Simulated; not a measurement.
Input file for the unnamed code:

Unnamed-code input:
```yaml
crystal:
  lattice:
    - [3.0661274789, 1.7702295253, 3.9651716215]
    - [-3.0661274789, 1.7702295253, 3.9651716215]
    - [0.0, -3.5404590506, 3.9651716215]
  atoms:
    - { symbol: B, position: [0.0150990003, 0.0150990003, 0.3249443255] }
    - { symbol: B, position: [0.9849009997, 0.9849009997, 0.6750556745] }
    - { symbol: B, position: [0.3249443255, 0.0150990003, 0.0150990003] }
    - { symbol: B, position: [0.6750556745, 0.9849009997, 0.9849009997] }
    - { symbol: B, position: [0.0150990003, 0.3249443255, 0.0150990003] }
    - { symbol: B, position: [0.9849009997, 0.6750556745, 0.9849009997] }
    - { symbol: B, position: [0.8217365117, 0.2727443502, 0.8217365117] }
    - { symbol: B, position: [0.1782634883, 0.7272556498, 0.1782634883] }
    - { symbol: B, position: [0.8217365117, 0.8217365117, 0.2727443502] }
    - { symbol: B, position: [0.1782634883, 0.1782634883, 0.7272556498] }
    - { symbol: B, position: [0.2727443502, 0.8217365117, 0.8217365117] }
    - { symbol: B, position: [0.7272556498, 0.1782634883, 0.1782634883] }
    - { symbol: As, position: [0.6003568604, 0.6003568604, 0.6003568604] }
    - { symbol: As, position: [0.3996431396, 0.3996431396, 0.3996431396] }
kpoints:
  mp_grid: { grid: [6, 6, 6] }
  band_path:
    path:
      - [[0.0, 0.0, 0.0], [0.5, 0.5, 0.5], [0.7004581361, 0.2995418639, 0.5]]  # Γ-T-H_2
      - [[0.5, -0.2995418639, 0.2995418639], [0.5, 0.0, 0.0], [0.0, 0.0, 0.0], [0.399770932, -0.399770932, 0.0]]  # H_0-L-Γ-S_0
      - [[0.600229068, 0.0, 0.399770932], [0.5, 0.0, 0.5], [0.0, 0.0, 0.0]]  # S_2-F-Γ
      - [VBM, CBM]
    npoints: 9
hamiltonian:
  xc: r2scan
  pseudopotentials: { kind: paw }
scf:
  n_extra_bands: 28
  convergence: { dr2_threshold: 0.0000000001 }
  occupations: { method: fixed }
checkpoint: { write: static.run }
output:
  forces: true
  stress: true
  eigenvalues: true
  cutoff_correction: 700 eV
  dos:
    e_range: [-15.0, 12.0]
    de: 0.05
    nscf_kmesh: { grid: [9, 9, 9] }
    projected: { site_lists: { cell: [As, B] } }
```

Output (shortened):

```
Pseudopotentials: kind: paw
Pseudopotential: B, paw, valence charge 3
Pseudopotential: As, paw, valence charge 15
Functional definition: r2SCAN
Crystal: 14 atoms, lattice volume = 129.132 Å³
Basis set: ecut = 500 eV, 3285 PW (Γ), exchange–correlation on 160×160×160 points (64 copies of the dense FFT grid, shifted against one another)
Bands: 61, of which v1, the nominal top of the filled ones, is band 33 counted from 1 (32 counted from 0)
Symmetry: 12 space group operations
Space group: R-3m (ITA 166), of the structure as read, at distance tolerance 5.1e-5 Å
k-points: 32 of 216
PAW frozen core: B, regenerated for the run's functional
PAW frozen core: As, regenerated for the run's functional
Initial wavefunctions: pseudopotential atomic-orbital guess
Eigensolver: davidson
Functional: x = r2scan, c = r2scan; τ floored in thin density (d = 2e-4 eV/Å³)
SCF iter   1: F=—  HF=-11610.438789 eV  |F-HF|=—  |Δ(HF+E_count)|=         —  Δρ=6.55e-3  dr2=5.48e-2  dr2_τ=1.64e0  ethr=1.77e-3  ⟨swp⟩=5.0  Hψ=6865  notcnv=0  defer=823
all-band conjugate gradients solve this SCF's bands
preconditioner: auto → Resta (q_TF=auto, 2.440 Å⁻¹)
SCF iter   2: F=—  HF=-11610.742213 eV  |F-HF|=—  |Δ(HF+E_count)|=   3.03e-1  Δρ=4.36e-3  dr2=1.67e-2  dr2_τ=1.93e-4  ethr=8.30e-5  ⟨swp⟩=2.1  Hψ=3080  notcnv=0  defer=826
SCF iter   3: F=—  HF=-11610.743063 eV  |F-HF|=—  |Δ(HF+E_count)|=   8.50e-4  Δρ=5.85e-4  dr2=3.46e-4  dr2_τ=6.56e-5  ethr=2.53e-5  ⟨swp⟩=2.1  Hψ=1839  notcnv=0  defer=830
SCF iter   4: F=—  HF=-11610.742923 eV  |F-HF|=—  |Δ(HF+E_count)|=   1.40e-4  Δρ=1.97e-4  dr2=4.13e-5  dr2_τ=4.15e-6  ethr=5.24e-7  ⟨swp⟩=2.0  Hψ=2389  notcnv=0  defer=823
SCF iter   5: F=—  HF=-11610.742920 eV  |F-HF|=—  |Δ(HF+E_count)|=   3.12e-6  Δρ=8.88e-5  dr2=8.25e-6  dr2_τ=2.15e-7  ethr=6.26e-8  ⟨swp⟩=2.0  Hψ=2303  notcnv=0  defer=718
SCF iter   6: F=—  HF=-11610.742926 eV  |F-HF|=—  |Δ(HF+E_count)|=   5.79e-6  Δρ=2.83e-5  dr2=9.53e-7  dr2_τ=2.22e-8  ethr=1.25e-8  ⟨swp⟩=2.7  Hψ=2351  notcnv=0  defer=691
SCF iter   7: F=—  HF=-11610.742924 eV  |F-HF|=—  |Δ(HF+E_count)|=   1.92e-6  Δρ=4.65e-6  dr2=3.06e-8  dr2_τ=1.37e-9  ethr=1.44e-9  ⟨swp⟩=2.0  Hψ=1977  notcnv=0  defer=684
SCF iter   8: F=—  HF=-11610.742924 eV  |F-HF|=—  |Δ(HF+E_count)|=   1.80e-8  Δρ=7.54e-7  dr2=4.48e-10  dr2_τ=1.78e-11  ethr=4.64e-11  ⟨swp⟩=2.0  Hψ=2325  notcnv=0  defer=684
SCF iter   9: F=-11610.742924 eV  HF=-11610.742924 eV  |F-HF|=0.00e0  |Δ(HF+E_count)|=  4.58e-10  Δρ=7.71e-8  dr2=5.23e-12  dr2_τ=2.61e-13  ethr=1.00e-12  ⟨swp⟩=12.9  Hψ=11466  notcnv=0
SCF 1 converged in 9 iterations: F = -11610.742924 eV  dr2 = 5.23e-12
NSCF: frozen V_eff on 32 k-points
NSCF: frozen V_eff on 32 k-points
NSCF: frozen V_eff on 32 k-points
NSCF: frozen V_eff on 32 k-points
NSCF: frozen V_eff on 28 k-points
NSCF: frozen V_eff on 18 k-points
NSCF: frozen V_eff on 12 k-points
NSCF: frozen V_eff on 8 k-points
NSCF: frozen V_eff on 8 k-points
NSCF: frozen V_eff on 5 k-points
NSCF: frozen V_eff on 76 k-points
NSCF: frozen V_eff on 85 k-points
SCF converged after 9 iterations
Free energy (F): -11610.742924 eV
Harris-Foulkes:  -11610.742924 eV  (|F-HF|=0.00e0)
Internal energy: -11610.742924 eV  (E = F + TS)
E sigma→0 (E₀):  -11610.742924 eV
Estimated correction to a cutoff of 700 eV: -0.005401 eV
Fermi energy:    8.293602 eV
--- Per-component energies (eV) ---
  E_band       = -420.358836
  E_kinetic    = 801.478413
  E_local      = -4296.917979  (includes V_loc(G=0)·N_el)
  E_nonlocal   = -1205.403601
  E_hartree    = 2256.772986
  E_xc         = -528.563909
  E_vxc        = -668.311228  (∫ρ·V_xc dr)
  E_paw        = -4658.232334  (= ΣΔE_a)
  E_vpaw       = 403.074759  (= ΣTr[D̂ρ^β])
  E_aug_tail   = -0.000031  (compensation charges beyond the density's cutoff)
  E_vtau       = 32.174929  (kinetic-family band-sum trace: ∫τ·v_τ [+ j·A + Jᵃ·Aᵃ] dr)
  E_ewald      = -3976.740349
  E_core_change = -3.136120  (= ΣΔE_core)
  E_smearing   =  0.000000  (= −TS)
  E_closure    =  0.000000  (closes the sum)
  Σ components = -11610.742924   (vs F -11610.742924, Δ=0.00e0)
  [band-id]    e_kinetic+e_local+e_nonlocal+2·e_hartree+e_vxc+e_vpaw+e_augmentation_tail+e_vtau = -420.358767   (vs E_band -420.358836, Δ=6.98e-5)
--- Forces (eV/Å), atoms counted from 1 ---
  atom   1  B      0.00000000    -0.00100534    -0.00341731
  atom   2  B      0.00000000     0.00100534     0.00341731
  atom   3  B      0.00087065     0.00050267    -0.00341731
  atom   4  B     -0.00087065    -0.00050267     0.00341731
  atom   5  B     -0.00087065     0.00050267    -0.00341731
  atom   6  B      0.00087065    -0.00050267     0.00341731
  atom   7  B      0.00252512    -0.00145788     0.00114284
  atom   8  B     -0.00252512     0.00145788    -0.00114284
  atom   9  B      0.00000000     0.00291576     0.00114284
  atom  10  B      0.00000000    -0.00291576    -0.00114284
  atom  11  B     -0.00252512    -0.00145788     0.00114284
  atom  12  B      0.00252512     0.00145788    -0.00114284
  atom  13  As     0.00000000     0.00000000     0.00422201
  atom  14  As     0.00000000     0.00000000    -0.00422201
  max |Σ_I F_I| component: 2.48e-17 eV/Å
--- Stress (GPa, compression-positive) ---
       -0.005914       0.000000       0.000000
        0.000000      -0.005914       0.000000
        0.000000       0.000000       0.013794
  P = ⅓ Tr σ = 0.0007 GPa (0.007 kbar)
  The stress holds the Pulay correction. Without it, at fixed plane waves, as pw.x and ABINIT print it: P = -0.0184 GPa
  The stress includes an estimate of the error left by incomplete SCF convergence (largest component  0.0000 GPa …
--- Band table (eV; the first three rows and the last of 32) ---
  k-point 0: bands = ["-27.2152", "-27.1176", "-27.1176", "-27.0641", "-27.0641", "-27.0578", "-27.0207", "-27.0207", "-27.0156", "-27.0156", "-7.2582", "-3.9906", "-2.3972", "-2.3972", "-2.2112", "-1.0608", "0.4642", "0.4642", "1.7537", "1.7537", "2.3516", "3.5300", "3.6943", "3.6943", "4.7085", "5.9582", "6.0514", "6.0514", "6.9294", "8.0743", "8.0743", "8.2154", "8.2154", "13.0871", "13.3863", "13.3863", "13.5809", "14.5402", "14.5402", "15.8650", "16.1041", "16.3568", "17.0866", "17.1879", "17.1879", "17.4466", "17.6665", "17.6665", "18.6684", "18.6684", "18.9148", "18.9148", "19.4900", "19.4900", "20.3644", "20.3644", "21.4812", "22.7082", "23.0454", "24.2572", "24.2572"]
  k-point 1: bands = ["-27.2152", "-27.1177", "-27.1176", "-27.0641", "-27.0640", "-27.0578", "-27.0208", "-27.0205", "-27.0158", "-27.0155", "-7.1478", "-4.3562", "-2.4014", "-2.3384", "-2.1080", "-1.3210", "0.5670", "0.8034", "1.5046", "2.0992", "2.4592", "2.8954", "4.1649", "4.6218", "5.0080", "5.3058", "5.5137", "6.1671", "7.3014", "7.6557", "7.8244", "7.9077", "8.2249", "12.7812", "13.2284", "13.6863", "13.7804", "14.5709", "14.7407", "15.6227", "15.6679", "16.0950", "16.8085", "17.0890", "17.1731", "17.5396", "17.7148", "18.2106", "18.5447", "18.6490", "18.7284", "19.4643", "19.8574", "19.8912", "20.8053", "21.7025", "21.7575", "22.1778", "23.6174", "23.7167", "23.8644"]
  k-point 2: bands = ["-27.2152", "-27.1178", "-27.1176", "-27.0642", "-27.0640", "-27.0578", "-27.0209", "-27.0202", "-27.0160", "-27.0153", "-6.8544", "-5.0323", "-2.4249", "-2.4063", "-1.7791", "-1.6284", "0.6286", "0.9848", "1.3977", "2.3951", "2.9864", "3.4569", "4.0621", "4.4846", "5.2408", "5.8158", "5.9152", "6.4160", "6.5208", "6.6002", "7.3300", "7.6119", "8.2102", "11.8408", "13.1596", "13.3559", "13.8373", "14.5970", "15.1040", "15.4315", "16.0034", "16.4458", "16.5489", "16.9539", "17.3871", "17.8505", "17.9153", "18.3323", "18.4087", "18.7459", "19.4204", "19.7495", "20.7394", "20.8312", "21.3491", "21.7573", "22.0545", "22.4032", "22.9649", "23.2358", "23.8834"]
  k-point 31: bands = ["-27.2152", "-27.1179", "-27.1179", "-27.0641", "-27.0641", "-27.0579", "-27.0201", "-27.0201", "-27.0159", "-27.0159", "-6.5291", "-4.5303", "-2.7121", "-2.7121", "-2.6370", "-2.6044", "0.1969", "0.1969", "2.6797", "2.6797", "3.1457", "4.5035", "5.1794", "5.1794", "5.5817", "5.5817", "6.4616", "6.5015", "7.4375", "7.4375", "7.4643", "7.4643", "8.2936", "11.2646", "12.2538", "12.3307", "13.2116", "13.2116", "14.6443", "14.6443", "15.2100", "15.3362", "15.4731", "15.4731", "15.9739", "15.9739", "18.6458", "18.8279", "18.8279", "19.6229", "19.9796", "19.9796", "19.9870", "19.9870", "20.7032", "23.3643", "23.3643", "23.4034", "23.6783", "23.7061", "23.7061"]
  band table: 61 of 61 bands, residual norms ≤ 1.0e-3 eV
```

Cost: roughly 2.4 core-minutes on shared cores.

The first step of the workflow began from a Materials Project structure, measured or hypothetical; the Crystallography Open Database copy checked does not list it. Whether it is the stable phase at ambient conditions was not checked. Symmetry was held in the r²SCAN relaxation; whether a distortion lowers the energy is not shown. Scalar-relativistic: spin–orbit coupling is off unless named, which matters more the heavier the elements.

Potentials: the later of the program's two PAW sets.

The unnamed code is a plane-wave DFT program.
